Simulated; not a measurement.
## Data sheet: AlCrB (DFT)

AlCrB:
```xyz
6
Lattice="1.4833 -6.9163 0.0000 1.4833 6.9163 0.0000 0.0000 0.0000 2.9459" Properties=species:S:1:pos:R:3 pbc="T T T"
Al     1.4833    -2.6422     0.7365
Al     1.4833     2.6422     2.2094
B      1.4833     0.4502     2.2094
B      1.4833    -0.4502     0.7365
Cr     1.4833     5.7588     2.2094
Cr     1.4833    -5.7588     0.7365
```

Space group Cmcm (No. 63); conventional cell a = 2.9667 Å, b = 13.8326 Å, c = 2.9459 Å, α = 90.00°, β = 90.00°, γ = 90.00°.

Method: PBEsol (plane waves, PAW). The cell and atoms are relaxed at this level. Other levels are named where they apply.

Cell and energy:

```yaml
volume_per_atom: 10.07 Å³
density: 4.93 g/cm³
Formation energy from the elements (no fitted shifts): -0.41 eV/atom
```

Electronic structure:

```yaml
electronic_character: metallic (no gap)
Density of states at the Fermi level: 0.33 states/eV per atom (mean over ±0.08 eV)
```

Magnetism:

```yaml
magnetic_order: non-magnetic (starting moments vanished)
```

The start of the workflow was typed in or built on a structure type; neither database checked (COD, Materials Project) lists it. Its standing as an ambient phase is unchecked. Symmetry was held in the PBEsol relaxation; its stability against distortions is not shown here. The workflow began spin-polarised and lost its moments. The references are the lowest solids computed at this level, not always the standard phases.

Potentials: the later of the program's two PAW sets.
